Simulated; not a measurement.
**ZnAu: from a starting cell to a relaxed one**

The start is a generated trial cell of ZnAu in the AFLOW prototype AB_tP8_136_g_f (as in BeO). The cell and all atomic positions are relaxed at zero pressure with PBE (plane waves to 420 eV, PAW, scalar-relativistic). The first steps use a coarse 6×6×9 k-mesh.

Initial structure:
```
ZnAu
1.0
    6.00692     0.00000     0.00000
    0.00000     6.00692     0.00000
    0.00000     0.00000     3.46504
Zn Au
4 4
Direct
  0.33600   0.66400   0.00000
  0.83600   0.83600   0.50000
  0.16400   0.16400   0.50000
  0.66400   0.33600   0.00000
  0.31000   0.31000   0.00000
  0.81000   0.19000   0.50000
  0.19000   0.81000   0.50000
  0.69000   0.69000   0.00000
```

* **Largest initial force**: 2.39 eV/Å, on Au5, Au6, Au7, Au8 (atoms numbered as listed)
* **Outcome**: The space group stays P4₂/mnm (No. 136) (the run could not lower it), with 8 atoms in the primitive cell
* **Volume change**: +50.1 %, from 15.63 to 23.46 Å³/atom
* **Band gap at the end**: zero (metallic)
* **Optimiser moves**: 30

Relaxed structure:

```cif
data_Au4Zn4
_chemical_formula_sum 'Zn4 Au4'
_space_group_name_H-M_alt 'P42/mnm'
_space_group_IT_number 136
_space_group_name_Hall '-P 4n 2n'
_cell_length_a 8.26787
_cell_length_b 8.26787
_cell_length_c 2.74567
_cell_angle_alpha 90.000
_cell_angle_beta 90.000
_cell_angle_gamma 90.000
loop_
_atom_site_label
_atom_site_type_symbol
_atom_site_symmetry_multiplicity
_atom_site_Wyckoff_symbol
_atom_site_fract_x
_atom_site_fract_y
_atom_site_fract_z
_atom_site_occupancy
Zn1 Zn 4 f 0.38425 0.38425 0.00000 1
Au1 Au 4 g 0.19317 0.19317 0.50000 1
```

Final values are on a 6×6×17 k-mesh of the relaxed cell. No spin polarisation in the result.

The run could not lose the symmetry of its start: the end is stationary, and may be a saddle point rather than a minimum.

The relaxed structure here is a generated cell of ZnAu: the first start was made by placing the elements on the sites of a structure type, and the end was not matched to a known phase here, so it may be hypothetical. Known forms of ZnAu include space group No. 221.
